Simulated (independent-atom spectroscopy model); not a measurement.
Neutron scattering length density of Nb₃Cl₈

Material: Nb₃Cl₈, density 3.652 g/cm³ (from a DFT-relaxed cell). Computed from tabulated neutron scattering lengths and cross sections; absorption goes as the wavelength, and magnetic scattering is left out.

Input settings:

```yaml
task: "neutron"
elements: ["Nb", "Cl"]
counts: [3, 8]
density: 3.652   # g/cm^3
wavelength: 1.0   # A
hydrogen: "none present"
```

Wavelength 1 Å.

* Scattering length density: 3.82 × 10⁻⁶ Å⁻²
* Critical q: 0.0139 Å⁻¹
* Absorption coefficient: 0.590 cm⁻¹
* Incoherent coefficient: 0.166 cm⁻¹
* N × coherent cross section (no crystal structure): 0.434 cm⁻¹
* 1/e length, absorption and incoherent: 13.2 mm
* X-ray scattering length density at Cu Kα (rₑNΣf₁, Henke): 28.8 × 10⁻⁶ Å⁻²
